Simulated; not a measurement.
A: PbS (rock salt), a = b = c = 5.903 Å, α = β = γ = 90.00°
B: TiBe2 (cubic Laves, MgCu2 type), a = 6.371 Å, b = 6.371 Å, c = 6.371 Å, α = 90.00°, β = 90.00°, γ = 90.00°
C: Nb₄GaSe₈ (space group F-43m), a = 10.365 Å, b = 10.365 Å, c = 10.365 Å, α = 90.00°, β = 90.00°, γ = 90.00°
D: Hf₃N₄ (space group I-43d), a = 6.6511 Å, b = 6.6511 Å, c = 6.6511 Å, α = 90.00°, β = 90.00°, γ = 90.00°
E: Os (fcc, Cu type), a = 3.821 Å, b = 3.821 Å, c = 3.821 Å, α = 90.00°, β = 90.00°, γ = 90.00°

Scan: energy against volume (even scaling of the relaxed cell, symmetry kept). One method and one kind of scan serve all of them; meshes and ranges differ. All were relaxed with their symmetry unable to fall. Hf3N4 is run without spin polarisation. Nb4GaSe8 is run without spin polarisation. Os is run without spin polarisation. Spin-orbit coupling is left out. The relaxation of PbS began in Pnma and ended in this group. Bulk osmium is hcp (space group No. 194); the fcc cell here is not its stable form. This structure of TiBe2 comes from the Materials Project and wasn't matched to a measured cell, so whether it has been observed is unchecked. TiBe2 is run without spin polarisation.

Question: Rank these by bulk modulus (fitted) (lowest first), as PBEsol (plane waves to 420 eV, PAW, scalar-relativistic) gives it.

Answer: A (59.8 GPa), C (77.4 GPa), B (129 GPa), D (242 GPa), E (423 GPa)

(Under strain, the slope of the energy per volume gives the stress and its curvature an elastic modulus.)
